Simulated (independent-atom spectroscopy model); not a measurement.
Model calculation of the angle-resolved photoelectron peak ratio of a uniform film on a substrate, with effective attenuation lengths from TPP-2M inelastic mean free paths (nominal band gaps) corrected for elastic scattering by the single-scattering albedo, Dirac-Hartree-Slater cross sections, magic-angle geometry in the dipole approximation. Angles are from the surface normal. Film BN (2.08 g/cm³) on SrTiO₃ (5.12 g/cm³), photon energy 1253.6 eV, peaks N 1s (film) and O 1s (substrate).

Attenuation lengths: 2.33 nm for the film peak in the film, 2.03 nm for the substrate peak in the film and 1.25 nm in the substrate.

Task: The model is R = R∞·[1 − exp(−d/(L_f cos θ))]/exp(−d/(L_s cos θ)), with L_f and L_s the lengths of the film and substrate peaks in the film, and R∞ = 1.166 the ratio of the two bulk signals. How thick is the film?

| emission angle (°) | film/substrate ratio |
| --- | --- |
| 0 | 3.02 |
| 10 | 3.11 |
| 20 | 3.40 |
| 30 | 3.99 |
| 40 | 5.16 |
| 45 | 6.16 |
| 50 | 7.71 |
| 55 | 10.3 |

Result: d = 2.7 nm. At normal emission 1 − exp(−d/L_f) = 0.686 and exp(−d/L_s) = 0.264, which gives R ≈ 3.02.
